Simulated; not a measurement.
Structure search: one ZnPtC4N4 candidate

The calculation used an electronic-structure code, DFT PBE, scalar-relativistic, plane waves, PAW. Cutoff 420 eV, Gaussian smearing, Γ-centred meshes. In between, the cell is made exact in the group found at 0.06 Å. The steps can't lower the symmetry of their start. No spin polarisation.

A trial structure of ZnPtC4N4 was built thus: stacked square cyanide-bridged sheets (Cmmm, No. 65). The dimensions are guesses.

```
Zn Pt C N
1.0
     3.60236   -4.08910    0.00000
     3.60236    4.08910    0.00000
     0.00000    0.00000    7.20471
Zn Pt C N
1 1 4 4
Direct
  0.50000 0.50000 0.50000
  0.00000 0.00000 0.00000
  0.81186 0.81186 0.81186
  0.18814 0.18814 0.18814
  0.81186 0.81186 0.18814
  0.18814 0.18814 0.81186
  0.69703 0.69703 0.69703
  0.30297 0.30297 0.30297
  0.69703 0.69703 0.30297
  0.30297 0.30297 0.69703
```

The zero of energy is the elements' standard structures at the same level (N₂ as a molecule); no fitted shifts are applied.

Question: Where does the relaxation end?

Answer: The symmetry stays Cmmm (No. 65). The volume per atom grows by 4.0 %, from 21.2 to 22.1 Å³. The shortest distance stays 1.17 Å (C–N). Conventional cell: a = 7.311 Å, b = 8.245 Å, c = 7.323 Å. Zn has 4 N at 2.03 Å; around Pt lie 4 C at 1.98 Å; around C lie 1 N at 1.17 Å and 1 Pt at 1.98 Å; around N lie 1 C at 1.17 Å and 1 Zn at 2.03 Å.

```xyz
10
Lattice="3.6555 -4.1227 0.0000 3.6555 4.1227 0.0000 0.0000 0.0000 7.3232" Properties=species:S:1:pos:R:3 pbc="T T T"
Zn    3.6555    0.0000    3.6616
Pt    0.0000    0.0000    0.0000
C     5.9121    0.0000    5.9225
C     1.3989    0.0000    1.4007
C     5.9121    0.0000    1.4007
C     1.3989    0.0000    5.9225
N     5.0911    0.0000    5.0952
N     2.2199    0.0000    2.2280
N     5.0911    0.0000    2.2280
N     2.2199    0.0000    5.0952
```

Question: Give its energy and gap.

Answer: The formation energy is +0.215 eV/atom and the gap on the 4×4×4 mesh of the 10-atom cell is 3.50 eV.

The separate elements lie lower, so it is unstable against them.

The last run used Gaussian smearing of 0.02 eV. No dispersion correction is applied, so the spacing and binding between layers, chains or molecules are poorly described. Spin–orbit coupling, which can matter for Pt, is left out. Kohn–Sham gaps at this level usually fall short of measured ones. The reference form of C is held partly by dispersion forces, which this level lacks. A structure relaxed within its symmetry needn't be a true minimum. In all, the 3 runs took 81 s on 1 thread of AMD EPYC 7B13 (Zen 3), on a shared host.
